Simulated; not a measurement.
LiSn:
Space group P2/m (No. 10); a = 5.163 Å, b = 3.228 Å, c = 7.806 Å, α = γ = 90.00°, β = 105.74°

```json
[
 {"atom": "Li", "site": "2n", "symmetry": "m", "x": "0.2625", "y": "0.5000", "z": "0.3282"},
 {"atom": "Sn", "site": "2m", "symmetry": "m", "x": "0.2473", "y": "0.0000", "z": "0.6612"},
 {"atom": "Li", "site": "1e", "symmetry": "2/m", "x": "0.5000", "y": "0.5000", "z": "0.0000"},
 {"atom": "Sn", "site": "1a", "symmetry": "2/m", "x": "0.0000", "y": "0.0000", "z": "0.0000"}
]
```

Relaxed at zero pressure with plane-wave PAW PBE.

### Question
The volume is lowered by 6 % and shape and atoms relax at that volume. What pressure results, and how do the axes share the change?

### Answer
2.4 GPa; a -2.7 %, b -1.0 %, c -2.2 %; the energy rises by 9 meV/atom.

### Question
Give the new structure.

### Answer

Space group P2/m (No. 10); a = 5.022 Å, b = 3.196 Å, c = 7.634 Å, α = γ = 90.00°, β = 106.14°

| atom | site | symmetry | x | y | z |
|---|---|---|---|---|---|
| Li | 2n | m | 0.2538 | 0.5000 | 0.3291 |
| Sn | 2m | m | 0.2588 | 0.0000 | 0.6622 |
| Li | 1e | 2/m | 0.5000 | 0.5000 | 0.0000 |
| Sn | 1a | 2/m | 0.0000 | 0.0000 | 0.0000 |

The phase is kept; no other phase was compared at this pressure.

The workflow started from an entry of the Crystallography Open Database (COD). Whether it is the stable phase at ambient conditions was not checked. The cell was relaxed with PBE under the symmetry of its start; its stability against distortions is not shown here. Axis ratios of metals converge slowly with the k-mesh, so a and c are less sure than the volume. Scalar-relativistic: spin–orbit coupling is off unless named, which matters more the heavier the elements.

Potentials: the later of the program's two PAW sets.
